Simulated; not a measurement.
Ga2O3:
```cif
data_Ga8O12
_chemical_formula_sum 'Ga8 O12'
_space_group_name_H-M_alt 'C2/m'
_space_group_IT_number 12
_space_group_name_Hall '-C 2y'
_cell_length_a 12.27881
_cell_length_b 3.04740
_cell_length_c 5.80972
_cell_angle_alpha 90.000
_cell_angle_beta 103.710
_cell_angle_gamma 90.000
loop_
_space_group_symop_operation_xyz
  'x, y, z'
  '-x, -y, -z'
  '-x, y, -z'
  'x, -y, z'
  'x+1/2, y+1/2, z'
  '-x+1/2, -y+1/2, -z'
  '-x+1/2, y+1/2, -z'
  'x+1/2, -y+1/2, z'
loop_
_atom_site_label
_atom_site_type_symbol
_atom_site_symmetry_multiplicity
_atom_site_Wyckoff_symbol
_atom_site_fract_x
_atom_site_fract_y
_atom_site_fract_z
_atom_site_occupancy
Ga1 Ga 4 i 0.15875 0.50000 0.31446 1
Ga2 Ga 4 i 0.09045 0.00000 0.79529 1
O1 O 4 i 0.49625 0.00000 0.25594 1
O2 O 4 i 0.17322 0.00000 0.56276 1
O3 O 4 i 0.16525 0.00000 0.10946 1
```
(The calculation used a cell of 10 atoms; values per cell refer to that cell.)

Relaxed at zero pressure with the unnamed program at the PBEsol level (PAW).

Problem. The volume is lowered by 6 % and shape and atoms relax at that volume. What pressure results, and how do the axes share the change?

Solution. 11.5 GPa; a -3.2 %, b -1.6 %, c -1.2 %; the energy rises by 22 meV/atom.

Problem. The gap sampled on the k-mesh is 2.23 eV before. And after?

Solution. 2.72 eV.

Problem. Give the new structure.

Solution. 
Space group C2/m (No. 12); a = 11.8920 Å, b = 2.9972 Å, c = 5.7376 Å, α = 90.00°, β = 103.89°, γ = 90.00°

```
atom  site  symmetry       x       y       z
----  ----  --------  ------  ------  ------
Ga      4i         m  0.1593  0.5000  0.3141
Ga      4i         m  0.0943  0.0000  0.7995
O       4i         m  0.4953  0.0000  0.2489
O       4i         m  0.1704  0.0000  0.5562
O       4i         m  0.1740  0.0000  0.1118
```

The phase is kept; no other phase was compared at this pressure.

The cell was relaxed with PBEsol under the symmetry of its start. Spin–orbit coupling is left out wherever it is not named.

Potentials: the earlier of the program's two PAW sets. The files were generated under PBE; for other functionals the program regenerates the frozen cores, and for LDA and PBEsol the local potential too.
